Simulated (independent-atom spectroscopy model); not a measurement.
Calculated for a thin film: kinematic factor at the mean atomic weight, Rutherford cross section in the laboratory frame with L'Ecuyer screening, area = atoms × cross section. Energy loss, isotope splitting and nuclear resonances are left out, resolution is ideal, and atoms about as light as the ion give no peak. Conditions: 3 MeV ⁷Li ions, scattering angle 120°.

Q: Which composition gives this spectrum?

| energy (keV) | relative intensity |
| --- | --- |
| 2092 | 2.8 |
| 2541 | 100.0 |
| 2645 | 98.5 |

In this model the signal per atom, relative to the largest, is 0.169 for the peak at 2092, 0.609 for the peak at 2541, 1.00 for the peak at 2645.

A. Er₂NiI₅
B. Er₃NiI₁₀
C. Er₁₂NiI₁₁
D. Er₆NiI₁₀

A: D. Assignments: 2092 Ni, 2541 I, 2645 Er. Intensity over signal per atom gives Ni 2.8/0.169 ≈ 16, I 100.0/0.609 ≈ 160, Er 98.5/1.00 ≈ 99, in the ratio 1 : 10 : 6.
